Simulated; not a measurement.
The relaxed structure here is a generated cell of CdSe: the first start was made by placing the elements on the sites of a structure type, and the end was not matched to a known phase here, so it may be hypothetical. Known forms of CdSe include space group No. 186, 216.

A relaxed structure of CdSe. Calculation: PBE (plane waves to 420 eV, PAW, scalar-relativistic).

```xyz
8
Lattice="-3.6526 3.6526 3.5470 3.6526 -3.6526 3.5470 3.6526 3.6526 -3.5470" Properties=species:S:1:pos:R:3 pbc="T T T"
Se     0.0000     0.0000     5.3205
Se     0.0000     0.0000     1.7735
Se     3.6526     0.0000     1.7735
Se     0.0000     3.6526     1.7735
Cd     5.1526     1.5000     0.0000
Cd     1.5000     2.1527     0.0000
Cd     2.1527     1.5000     3.5470
Cd    -1.5000     2.1527     3.5470
```

### Question
Find the space group and the Wyckoff positions (tolerance 0.01 Å).

### Answer
Space group I4/mcm (No. 140); a = b = 7.305 Å, c = 7.094 Å, α = β = γ = 90.00°

```
atom  site  symmetry       x       y       z
----  ----  --------  ------  ------  ------
Se      4a       422  0.0000  0.0000  0.2500
Se      4b      -42m  0.0000  0.5000  0.2500
Cd      8h      m.2m  0.2053  0.2947  0.0000
```

### Question
Give the shortest distances between elements (the closest pairs, up to four, under 3.6 Å).

### Answer
Cd–Se 2.76 Å; Se–Se 3.55 Å.

```json
{
 "volume_per_atom": "23.66 Å³",
 "density": "6.72 g/cm³",
 "band_gap": "zero (metallic)",
 "Density of states at the Fermi level": "about 0.61 states/eV/atom (0.05 eV Fermi–Dirac broadening, 9×9×9 k-mesh)"
}
```

No spin polarisation in the result.

The run could not lower the symmetry of its start; a shaken copy of this end point relaxes with PBE to I4cm (No. 108), 0.52 eV/atom lower.
